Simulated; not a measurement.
With plane-wave PAW LDA, ZrSi in the orthorhombic phase (Cmcm; Si on 4c, Zr on 4c) relaxes to a = 3.706 Å, b = 9.819 Å, c = 3.718 Å. Against the elements it lies at -1.02 eV/atom, with no fitted shifts.

Electronic character: metallic (no gap).

The bulk modulus is 158 GPa. The highest mode at Γ lies at 411 cm^-1.

A made-up cell: these elements were put on the sites of a structure type; the Crystallography Open Database files this formula in space group No. 63, but the cells were not matched. Its standing as an ambient phase is unchecked. The cell was relaxed with LDA under the symmetry of its start; of distortions, only those at the zone centre were tested. No spin polarisation was allowed. The volume moved by -25 % from the start of the relaxation. As this level gives no gap, phonon frequencies hold no LO–TO term and depend on the k-mesh and smearing (Fermi–Dirac, 0.1 eV here). The references are the lowest solids computed at this level, not always the standard phases. Scalar-relativistic: spin–orbit coupling is off unless named, which matters more the heavier the elements.

Potentials: the later of the program's two PAW sets.
